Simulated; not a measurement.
## 33S nuclear quadrupole resonance in K2HgS2

Cell: a Materials Project structure (computed, not necessarily an observed phase), taken as it stands.

Space group Pbcm (No. 57); a = 10.8274, b = 8.0630, c = 7.0920 Å.

```csv
site,Wyckoff,site symmetry,x,y,z
K1,4d,..m,0.8875,0.9519,0.7500
K3,4c,2..,0.3954,0.2500,0.5000
Hg,4d,..m,0.2853,0.8366,0.7500
S13,4d,..m,0.1646,0.0761,0.7500
S14,4d,..m,0.6078,0.4149,0.2500
```

One atom of each set is listed.

All values are calculated (DFT, r2SCAN, plane waves and PAW, scalar-relativistic, 500 eV cutoff, Γ-centred 3×4×4 k-points, Fermi–Dirac smearing 0.02 eV), not measured.

33S: I = 3/2, Q = -69.40 mb (year-2017 value). Static lattice, zero field.

Question: At which frequencies do the 33S NQR lines lie?

Answer: For I = 3/2 there is one line, ν = (|C_Q|/2)(1 + η²/3)^½.

```
site  atoms  V_zz (10²¹ V/m²)  C_Q (MHz)     η  line frequencies (MHz)
 S13      4             14.71      -24.7  0.04                    12.3
 S14      4             16.26      -27.3  0.07                    13.7
```

At S13 and S14 V_zz points along its bond to Hg (within 1°) in each case.

Without spin–orbit coupling the gradients at and beside Hg can be off by some per cent, at some sites by more.

Cost: the run behind this (20 atoms in its input) took 3.4 min on one thread of Arm Neoverse V2. Launch command: `dft run input.yaml --threads 1 --pin off --max-ram 2560MiB --backend cpu --events-out ev --progress --plain --runs-dir out`. The host was shared, and the program was a development build.
